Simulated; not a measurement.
Ti$_{3}$Al:
```xyz
4
Lattice="0.0000 3.2303 3.2303 3.2303 0.0000 3.2303 3.2303 3.2303 0.0000" Properties=species:S:1:pos:R:3 pbc="T T T"
Ti     4.8454     4.8454     4.8454
Ti     1.6151     1.6151     1.6151
Ti     0.0000     0.0000     0.0000
Al     3.2303     3.2303     3.2303
```
The run is spin-polarised; directions of the spins, atom by atom: ↑ ↑ ↑ 0.

Relaxed with r²SCAN. Special points in fractions of this cell's reciprocal vectors: Γ (0.000, 0.000, 0.000); X (0.500, 0.000, 0.500); U (0.625, 0.250, 0.625); K (0.375, 0.375, 0.750); L (0.500, 0.500, 0.500); W (0.500, 0.250, 0.750).

Problem. List the band energies nearest the Fermi level at these points for r²SCAN in a plane-wave PAW code.

Solution. In eV from the Fermi level; about four levels below and three above (degenerate sets whole), none deeper than 8.9 eV; points with the same levels are listed once.

```csv
k,below,above
Γ ↑,-1.77 -1.77 -0.75 -0.75 -0.75,2.19 2.19 2.19
X ↑,-0.86 -0.86 -0.71 -0.71 -0.09,0.87 0.87 1.18
U ↑,-1.40 -0.88 -0.46 -0.44,0.31 0.32 0.70
L ↑,-0.90 -0.90 -0.34 -0.34,0.56 0.93 0.93
W ↑,-1.16 -0.68 -0.68 -0.58,0.46 0.46 0.46
Γ ↓,-1.65 -1.65 -1.59 -1.59 -1.59,0.98 0.98 0.98
X ↓,-1.49 -0.77 -0.77 -0.21,0.76 0.76 1.75 1.75
U ↓,-2.81 -1.29 -1.24 -0.16,0.08 1.00 1.05
L ↓,-5.85 -4.10 -1.90 -1.90,0.03 0.03 0.40 0.40
W ↓,-1.93 -0.73 -0.16 -0.16,1.06 1.19 1.19
```

Space group Fm-3m. The first step of the workflow began from a Materials Project structure, measured or hypothetical; the Crystallography Open Database copy checked does not list it. With Ti and Al taken as one species the cell has the higher symmetry Im-3m, so it may be an ordered model of a mixed-site phase. It is not the phase usual at ambient conditions (space group No. 194). The r²SCAN relaxation kept the symmetry of its start; its stability against distortions is not shown here. Magnetic state: ferromagnetic, chosen from 3 collinear starts compared on coarse meshes (ties went to the first, and starts can fall back to one state), not a proven ground state. Other orbital occupations within this spin state were not tried.

Potentials: the later of the program's two PAW sets.
